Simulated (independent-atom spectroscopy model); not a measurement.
## Photoelectron survey of GdCuSb₂

Material: GdCuSb₂, density 8.328 g/cm³ (from a DFT-relaxed cell). Simulated survey. Each area is atoms × Dirac-Hartree-Slater cross section × dipole angular factor (unpolarised light) × TPP-2M mean free path, with flat transmission and tabulated elemental binding energies, so there are no chemical shifts. The TPP-2M gap parameter is set to 0, which shortens the paths if the solid is an insulator. Listed are full shells bound by more than 14 eV, with kinetic energy above 150 eV and area above 1 % of the strongest (a doublet is listed only if both partners pass the cuts on binding and kinetic energy, and then whole if its stronger partner passes 1 %); Auger lines and the 2s levels of N, O and F are left out, and shallow levels are bands in real solids.

Input settings:

```yaml
task: "xps"
elements: ["Gd", "Cu", "Sb"]
counts: [1, 1, 2]
density: 8.328   # g/cm^3
photon_energy: 1486.7   # eV
source_analyser_angle: 45   # deg
valence_electrons: 30
tpp_gap_parameter: 0.0   # eV
```

Conditions: photon energy 1486.7 eV, 45° between source and analyser.

```
binding energy (eV)  assignment  relative intensity
               20.0       Gd 5p                 3.4
               32.1    Sb 4d5/2                15.5
               33.3    Sb 4d3/2                10.7
               36.0       Gd 5s                 1.1
               75.1    Cu 3p3/2                 6.5
               77.3    Cu 3p1/2                 3.4
               95.6       Sb 4p                21.9
              122.5       Cu 3s                 3.4
              142.6       Gd 4d                40.5
              153.2       Sb 4s                 6.0
              271.0    Gd 4p3/2                13.4
              286.0    Gd 4p1/2                 6.0
              378.6       Gd 4s                 4.7
              528.2    Sb 3d5/2               100.0
              537.5    Sb 3d3/2                68.6
              766.4    Sb 3p3/2                47.5
              812.7    Sb 3p1/2                22.1
              932.7    Cu 2p3/2                33.7
              940.0       Sb 3s                12.6
              952.3    Cu 2p1/2                17.0
             1096.7       Cu 2s                 8.2
             1189.6    Gd 3d5/2                68.3
             1221.9    Gd 3d3/2                44.9
```

Question: How do the shares of the listed intensity compare with the atomic fractions?

Answer: Sb: 54.5 % of the intensity, 50.0 % of the atoms; Gd: 32.6 % of the intensity, 25.0 % of the atoms; Cu: 12.9 % of the intensity, 25.0 % of the atoms. Subshell cross sections and mean free paths differ from peak to peak.
